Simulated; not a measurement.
CsPbCl₃:
```xyz
5
Lattice="4.0100 2.3151 3.2750 -4.0100 2.3151 3.2750 0.0000 -4.6303 3.2750" Properties=species:S:1:pos:R:3 pbc="T T T"
Cs     0.0000     0.0000     4.9125
Pb     0.0000     0.0000     0.0000
Cl    -2.0047     3.4723     4.9125
Cl    -2.0047    -3.4723     4.9125
Cl     4.0094     0.0000     4.9125
```

Relaxed with r²SCAN. Special points in fractions of this cell's reciprocal vectors: Γ (0.000, 0.000, 0.000); T (0.500, 0.500, 0.500); H2 (0.500, 0.500, 0.500); H0 (0.500, -0.500, 0.500); L (0.500, 0.000, 0.000); S0 (0.500, -0.500, 0.000); S2 (0.500, 0.000, 0.500); F (0.500, 0.000, 0.500).

Task: List the band energies nearest the valence-band maximum at these points for r²SCAN with spin–orbit coupling (plane waves, PAW).

Result: In eV from the valence-band maximum; about four levels below and three above (degenerate sets whole), none deeper than 8.9 eV; points with the same levels are listed once.

```csv
k,below,above
Γ,-2.46 -2.46 -2.46 -2.46,3.96 3.96 4.84 4.84 4.84 4.84
T,-2.17 -2.17 -2.17 -2.17 0.00 0.00,1.17 1.17 2.87 2.87 2.88 2.88
L,-2.57 -2.57 -1.67 -1.67,3.03 3.03 5.16 5.16
S0,-2.20 -2.20 -0.80 -0.80,2.07 2.07 3.49 3.49
```

Space group Pm-3m (cubic perovskite). This is a known high-temperature phase of the composition, computed here at zero pressure and temperature. Symmetry was held in the r²SCAN relaxation; whether a distortion lowers the energy is not shown. Point labels and valley counts follow the cell and symmetry of the run, lower than the named group.

Potentials: the later of the program's two PAW sets.
